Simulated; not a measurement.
AlRu:
```xyz
2
Lattice="2.9763 0.0000 0.0000 0.0000 2.9763 0.0000 0.0000 0.0000 2.9763" Properties=species:S:1:pos:R:3 pbc="T T T"
Al     0.0000     0.0000     0.0000
Ru     1.4881     1.4881     1.4881
```

Relaxed with the unnamed program at the PBEsol level (PAW). Indices refer to the conventional cell of Pm-3m, a = b = c = 2.9763 Å, α = β = γ = 90.00°.

Simulate the powder diffraction pattern (Cu Kα, λ = 1.54184 Å; lines above 1 %) up to 2θ = 90°.

Simulated powder pattern, Cu Kα, λ = 1.54184 Å (kinematic, ideal powder, no thermal factors, no anomalous dispersion; the 30 strongest lines at most, above 1 %, up to 2θ = 90°):

```json
[
 {"2θ (°)": "30.02", "d (Å)": "2.976", "I/Imax (%)": "47", "hkl": "(100)"},
 {"2θ (°)": "42.98", "d (Å)": "2.105", "I/Imax (%)": "100", "hkl": "(110)"},
 {"2θ (°)": "53.31", "d (Å)": "1.718", "I/Imax (%)": "12", "hkl": "(111)"},
 {"2θ (°)": "62.40", "d (Å)": "1.488", "I/Imax (%)": "16", "hkl": "(200)"},
 {"2θ (°)": "70.79", "d (Å)": "1.331", "I/Imax (%)": "15", "hkl": "(210)"},
 {"2θ (°)": "78.76", "d (Å)": "1.215", "I/Imax (%)": "32", "hkl": "(211)"}
]
```

The PBEsol relaxation kept the symmetry of its start. No spin polarisation was allowed.

Potentials: the later of the program's two PAW sets.
